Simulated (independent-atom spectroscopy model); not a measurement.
**X-ray reflectivity of NbN / Si**

Simulated: specular X-ray reflectivity by Parratt recursion with Névot-Croce roughness and Henke factors; no beam divergence or background; θ is the grazing angle of incidence, not 2θ. Photon energy 8047.8 eV; layers from the top.

| layer | density (g/cm³) | thickness (nm) | roughness of its top (nm) |
| --- | --- | --- | --- |
| NbN | 8.21 | 2.98 | 0.26 |
| Si | 2.33 | substrate | 0.72 |

(θ (°), log₁₀ R): (0.100, -0.01), (0.150, -0.02), (0.200, -0.04), (0.250, -0.36), (0.300, -0.59), (0.350, -0.77), (0.400, -0.93), (0.450, -1.07), (0.500, -1.21), (0.550, -1.34), (0.600, -1.47), (0.650, -1.59), (0.700, -1.72), (0.750, -1.85), (0.800, -1.98), (0.850, -2.11), (0.900, -2.25), (0.950, -2.39), (1.000, -2.53), (1.050, -2.68), (1.100, -2.83), (1.150, -2.98), (1.200, -3.14), (1.250, -3.29), (1.300, -3.44), (1.350, -3.58), (1.400, -3.70), (1.450, -3.80), (1.500, -3.88), (1.550, -3.93), (1.600, -3.96), (1.650, -3.99), (1.700, -4.01), (1.750, -4.03), (1.800, -4.06), (1.850, -4.09), (1.900, -4.12), (1.950, -4.16), (2.000, -4.20), (2.050, -4.24)

The reflectivity stays below one half from 0.25° on. Away from its ends the grid shows no minima deeper than 0.02 in log₁₀ R, and log₁₀ R is -4.2 at 2.05°.
